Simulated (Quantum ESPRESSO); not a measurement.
Band energies of MoSe₂

```
CELL_PARAMETERS angstrom
      1.64202     0.94802     6.32369
     -1.64202     0.94802     6.32369
      0.00000    -1.89604     6.32369
ATOMIC_POSITIONS crystal
  Se 0.57847 0.57847 0.57847
  Se 0.75468 0.75468 0.75468
  Mo 0.33318 0.33318 0.33318
```

norm-conserving PBE (stringent potentials; Quantum ESPRESSO, 104 Ry, scalar-relativistic); path ΓLB1,BZΓX,QFP1Z,LP; energies in eV from the valence-band maximum.

```
k (1/Å)  point  band 27  band 28  band 29  band 30  band 31  band 32  band 33  band 34
-------  -----  -------  -------  -------  -------  -------  -------  -------  -------
0.00         Γ    -2.57    -1.61    -1.61    -1.24    -0.66     2.33     2.33     2.78
0.22              -2.42    -2.14    -1.84    -1.22    -0.55     2.08     2.19     2.48
0.56              -3.57    -2.61    -1.78    -1.44    -1.31     1.11     1.95     2.72
0.89              -4.48    -3.19    -2.01    -1.49    -1.10     1.51     1.58     3.22
1.12         L    -4.54    -3.31    -2.11    -1.32    -0.94     1.54     1.77     3.25
1.23              -4.53    -3.34    -2.13    -1.54    -0.90     1.53     1.79     3.03
1.46              -4.49    -3.43    -2.75    -2.35    -0.74     1.35     2.03     2.36
1.81        B1    -4.55    -4.01    -3.56    -2.55    -0.47     1.13     1.96     2.78
1.81         B    -4.55    -4.01    -3.56    -2.55    -0.47     1.13     1.96     2.78
2.03              -4.12    -3.81    -3.62    -2.16    -0.82     1.62     2.01     2.42
2.37              -4.07    -3.63    -2.35    -1.68    -1.21     1.45     1.72     2.14
2.59              -3.76    -2.63    -2.17    -1.56    -0.91     1.63     1.81     2.17
2.92              -2.69    -2.56    -1.63    -1.56    -0.07     2.38     2.45     2.50
3.03         Z    -2.59    -2.59    -1.56    -1.56     0.00     2.50     2.50     2.56
3.28              -2.58    -2.46    -1.59    -1.59    -0.16     2.39     2.39     2.69
3.53         Γ    -2.57    -1.61    -1.61    -1.24    -0.66     2.33     2.33     2.78
3.63              -2.54    -1.74    -1.66    -1.23    -0.60     2.27     2.37     2.61
3.83              -2.39    -2.32    -2.10    -1.20    -0.59     1.75     2.07     2.39
4.13              -3.67    -3.07    -2.09    -1.25    -1.17     0.84     1.81     2.27
4.43              -4.24    -3.39    -3.09    -2.03    -0.89     0.93     1.92     2.29
4.73              -4.41    -4.02    -3.38    -2.60    -0.49     1.09     1.95     2.56
4.83         X    -4.60    -4.03    -3.47    -2.62    -0.45     1.10     1.97     2.75
4.83         Q    -4.60    -4.03    -3.47    -2.62    -0.45     1.10     1.97     2.75
5.14              -4.04    -3.61    -2.97    -2.55    -0.66     1.50     2.21     2.80
5.44         F    -4.16    -3.18    -2.81    -1.29    -1.12     1.48     1.95     2.86
5.44        P1    -4.25    -3.21    -2.65    -1.21    -1.14     1.49     2.01     2.91
5.62              -4.15    -3.09    -2.66    -1.31    -1.27     1.47     2.05     2.64
5.79              -4.11    -2.84    -2.49    -1.57    -1.41     1.52     2.01     2.27
6.06              -3.78    -2.27    -2.09    -1.92    -0.91     1.83     1.90     2.08
6.32              -2.83    -2.51    -1.71    -1.58    -0.16     2.23     2.39     2.39
6.50         Z    -2.59    -2.59    -1.56    -1.56     0.00     2.50     2.50     2.56
6.50         L    -4.54    -3.31    -2.11    -1.32    -0.94     1.54     1.77     3.25
6.83         P    -4.25    -3.21    -2.65    -1.21    -1.14     1.49     2.01     2.91
```

The PBE gap is indirect, 0.74 eV, from Z to 54 % of the way from Γ to X; the smallest direct gap is 1.55 eV.

Spin-orbit splittings are left out.

Geometry relaxed with PBE+D3(BJ).

This is not the ordinary phase of the substance; no match was found in the copy of COD used, and its stability was not checked.
